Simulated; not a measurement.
HfB₂:
```cif
data_B2Hf
_chemical_formula_sum 'Hf1 B2'
_space_group_name_H-M_alt 'P6/mmm'
_space_group_IT_number 191
_space_group_name_Hall '-P 6 2'
_cell_length_a 3.13590
_cell_length_b 3.13590
_cell_length_c 3.48073
_cell_angle_alpha 90.000
_cell_angle_beta 90.000
_cell_angle_gamma 120.000
loop_
_atom_site_label
_atom_site_type_symbol
_atom_site_symmetry_multiplicity
_atom_site_Wyckoff_symbol
_atom_site_fract_x
_atom_site_fract_y
_atom_site_fract_z
_atom_site_occupancy
Hf1 Hf 1 a 0.00000 0.00000 0.00000 1
B1 B 2 d 0.33333 0.66667 0.50000 1
```

Relaxed with the unnamed program at the r²SCAN level (PAW). Indices refer to the conventional cell of P6/mmm, a = b = 3.1359 Å, c = 3.4807 Å, α = β = 90.00°, γ = 120.00°.

Simulate the powder diffraction pattern (Ag Kα, λ = 0.560885 Å; lines above 1 %) up to 2θ = 30°.

Simulated powder pattern, Ag Kα, λ = 0.560885 Å (kinematic, ideal powder, no thermal factors, no anomalous dispersion; the 30 strongest lines at most, above 1 %, up to 2θ = 30°):

| 2θ (°) | d (Å) | I/Imax (%) | hkl |
|---|---|---|---|
| 9.24 | 3.481 | 40 | (0001) |
| 11.85 | 2.716 | 76 | (1 0 -1 0) |
| 15.05 | 2.141 | 100 | (1 0 -1 1) |
| 18.55 | 1.740 | 10 | (0002) |
| 20.61 | 1.568 | 23 | (1 1 -2 0) |
| 22.07 | 1.465 | 30 | (1 0 -1 2) |
| 22.63 | 1.430 | 26 | (1 1 -2 1) |
| 23.84 | 1.358 | 12 | (2 0 -2 0) |
| 25.62 | 1.265 | 22 | (2 0 -2 1) |
| 27.86 | 1.165 | 18 | (1 1 -2 2) |
| 27.97 | 1.160 | 2.3 | (0003) |

Symmetry was held in the r²SCAN relaxation; of distortions, only those at the zone centre were tested. The run is not spin-polarised. Spin–orbit coupling is left out wherever it is not named.

Potentials: the later of the program's two PAW sets.
